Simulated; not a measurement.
Crystals of one structure type (CsCl type) and one family of elements, relaxed and computed with an electronic-structure code at the PBEsol level (PAW).

| crystal | V (Å³/atom) | gap (eV) |
|---|---|---|
| KF | 16.03 | 6.65 |
| RbCl | 29.37 | ? |
| CsCl | 33.66 | 5.23 |
| CsBr | 38.17 | 4.45 |
| CsI | 45.78 | 3.85 |

Task: Fit a straight line to E_g against V and predict the withheld value.

Result: Least squares on the 4 shown rows: E_g = -0.095 × V + (8.219), with a scatter of 0.13. For RbCl this gives 5.43. The run itself gave 4.94, outside the scatter: the line misses something about this case.

Not the usual ambient phase: KF, CsCl type; RbCl, CsCl type. All cells were relaxed under the symmetry of their starts (and spin orders); stability against distortions was not tested throughout. Scalar-relativistic: spin–orbit coupling is off unless named, which matters more the heavier the elements.

Potentials: the later of the program's two PAW sets.
